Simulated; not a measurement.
**How far is this Sn2TeO from the hull?**

All numbers below come from DFT PBE, scalar-relativistic, plane waves, PAW. Settings: cutoff 420 eV, Γ-centred meshes spaced at most about 0.3 Å⁻¹, and about 0.25 Å⁻¹ or finer for metals (2π included), Gaussian smearing. No spin polarisation.

Formation energies are uncorrected and refer to the elements' standard structures at the same level (O₂ as a molecule). The references include grey tin.

These are static total energies at zero pressure. Weakly bound directions are ill-defined at this level, which has no dispersion term (Sn2TeO P4/mmm, SnO P4/nmm). Spin–orbit coupling, which can matter for Te, is left out. The reference form of Te is held partly by dispersion forces, which this level lacks.

The competitors are the elements and 12 reference phases of this chemical system (from databases or known types, among them Sn2O, Sn3O, Sn3O4, SnO, SnO2, SnTe, SnTe3, SnTe3O8), relaxed at the same level; other known phases may be missing.

The candidate was reached from: Fe2PtRh type (P4/mmm).

```cif
data_structure
_symmetry_space_group_name_H-M 'P 1'
_symmetry_Int_Tables_number 1
_cell_length_a 3.1656
_cell_length_b 3.1656
_cell_length_c 8.9592
_cell_angle_alpha 90.000
_cell_angle_beta 90.000
_cell_angle_gamma 90.000
_cell_volume 89.78
loop_
_atom_site_label
_atom_site_type_symbol
_atom_site_fract_x
_atom_site_fract_y
_atom_site_fract_z
_atom_site_occupancy
Sn1 Sn 0.50000 0.50000 0.67408 1
Sn2 Sn 0.50000 0.50000 0.32592 1
Te1 Te 0.00000 0.00000 0.00000 1
O1 O 0.00000 0.00000 0.50000 1
```

The lowest competing mixture at this composition:

```csv
phase,space group,source,share of atoms,ΔE_f (eV/atom)
SnO,P4/nmm (No. 129),COD,0.5000,-1.261
SnTe,Fm-3m (No. 225),Materials Project,0.5000,-0.288
```

Question: What are the hull's energy here, the candidate's formation energy and its margin?

Answer: The hull lies at -0.774 eV/atom, the weighted sum of the last column. The candidate has -0.138 eV/atom, which is 0.64 eV/atom above it. The candidate matches no cell in the subsets of the Crystallography Open Database and the Materials Project at hand. A phase this far over the hull is unlikely to be made.
